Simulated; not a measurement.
The cell whose phonons are given is a generated cell of InSe: the first start was made by placing the elements on the sites of a structure type, and the end was not matched to a known phase here, so it may be hypothetical. Known forms of InSe include space group No. 194.

Phonons of a relaxed structure of InSe by density-functional perturbation theory (low response-accuracy setting, no LO–TO term) at Γ and zone-boundary points with q components 0 or ½ of the primitive reciprocal vectors. These are PBEsol (plane waves to 420 eV, PAW, scalar-relativistic) values and carry that method's errors. Γ-centred k-mesh 6×6×10, Fermi–Dirac smearing 0.05 eV. The values are rounded to 5 cm⁻¹; in metals and narrow-gap cells they move by 10 % and more with mesh and smearing.

```
InSe
1.0
    8.13359     0.00000     0.00000
    0.00000     8.13359     0.00000
    0.00000     0.00000     4.04146
Se In
4 4
Direct
  0.76379   0.23621   0.50000
  0.26379   0.26379   0.00000
  0.73621   0.73621   0.00000
  0.23621   0.76379   0.50000
  0.87849   0.87849   0.50000
  0.37849   0.62151   0.00000
  0.62151   0.37849   0.00000
  0.12151   0.12151   0.50000
```

Space group P4₂/mnm (No. 136), AFLOW prototype AB_tP8_136_g_f (as in BeO).

Question: Are there soft modes? Where, and how strong?

Answer: Weak imaginary modes at Γ (45i cm⁻¹), X (½, 0, 0) (30i cm⁻¹), M (½, ½, 0) (30i cm⁻¹); so soft a mode may come from the coarse k-mesh, and no lower structure confirms it here.

Question: Give the phonon wavenumbers.

Answer: 
```csv
q,wavenumbers (cm⁻¹; i marks imaginary)
Γ,"45i, 10i, 0 (×3), 25, 40 (×2), 60, 75 (×2), 80 (×3), 90, 125, 175 (×2), 185 (×2), 190 (×2), 210, 220"
"X (½, 0, 0)","30i (×2), 15 (×2), 40 (×4), 55 (×2), 75 (×2), 90 (×2), 110 (×2), 180 (×2), 185 (×2), 190 (×2), 215 (×2)"
"M (½, ½, 0)","30i (×2), 15 (×2), 20 (×2), 40 (×2), 55 (×2), 75 (×2), 105 (×4), 175 (×2), 185 (×2), 190 (×2), 220 (×2)"
"Z (0, 0, ½)","15 (×2), 45 (×2), 50 (×2), 65 (×2), 70 (×4), 100 (×2), 120 (×2), 175 (×2), 185 (×2), 190 (×2), 220 (×2)"
```

No spin polarisation in the result.
